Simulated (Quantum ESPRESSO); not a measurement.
# Planted mistakes on one cell of MgAlZnS3Cl

Calculated results; nothing here was measured. They come from pw.x of Quantum ESPRESSO 7.5, a plane-wave density functional program, with PseudoDojo standard norm-conserving files (v0.5 for PBE, v0.4.1 for LDA and PBEsol). The cells are made up: elements, strain and atom displacements were drawn at random, and nothing was relaxed. There is no spin polarisation, spin-orbit coupling or dispersion term.

The cell has 8 sites of a zincblende or diamond lattice. Sites 1 to 4 hold Mg empty Al Zn; sites 5 to 8 hold S S Cl S. Cell vectors in Å: (5.416, 0.011, -0.028); (0.011, 5.450, 0.000); (-0.028, 0.000, 5.501). Settings: PBE, cutoff 1143 eV, 4 x 4 x 4 k mesh shifted by half a step, Fermi-Dirac smearing of 0.025 eV.

The intended run has a self-consistency threshold of 1e-07 eV, a smearing term of 0.000 eV, a pressure of -0.38 GPa and 9 iterations. Each further run changes one thing: all lengths scaled by 1.0127; atoms of sites 3 and 5 exchanged; cutoff 582 eV; files of LDA; k mesh 1 x 1 x 1; one electron added; smearing 0.48 eV; threshold 0.05 eV. A coarse mesh keeps the shift, and a charged cell sits in a uniform background.

| run | change of free energy (eV) | smearing term -TS (eV) | change of P (GPa) | largest change of a force component (eV/Å) | iterations |
| --- | --- | --- | --- | --- | --- |
| A | 0.053 | 0.000 | -1.90 | 0.178 | 10 |
| B | -0.108 | -0.478 | 0.43 | 0.073 | 10 |
| C | 6.918 | -0.011 | 13.28 | 0.654 | 11 |
| D | 39.452 | 0.000 | -169.82 | 0.082 | 10 |
| E | 2.978 | 0.000 | 4.31 | 0.364 | 10 |
| F | 0.004 | 0.000 | 0.47 | 0.054 | 4 |
| G | 7.465 | -0.008 | 7.18 | 2.221 | 11 |
| H | 0.895 | 0.000 | -3.80 | 0.211 | 9 |

A rerun of the intended cell at 1437 eV and k mesh 6 x 6 x 6 moved values by no more than 0.002 eV in the cell's energy, 0.02 GPa in stress and 0.005 eV/Å in force.

Question: which change belongs to which run?

## Worked reading

Run F has the fewest iterations, as a run stopped early does. Run B has the largest smearing term, as wide smearing gives. Run D has a higher energy and the largest fall in pressure, as too small a basis gives. Run A changes the volume by a factor of 1.0386; minus its pressure change over the logarithm of that factor, 50 GPa, is a rough bulk modulus with clamped atoms. Energies from files of another functional, or of a charged cell, have another zero and say nothing on stability; the pressure of a charged cell rests on the program's zero of potential too.

## Key

```
run                            change
  A      all lengths scaled by 1.0127
  B                  smearing 0.48 eV
  C                one electron added
  D                     cutoff 582 eV
  E                  k mesh 1 x 1 x 1
  F                 threshold 0.05 eV
  G  atoms of sites 3 and 5 exchanged
  H                      files of LDA
```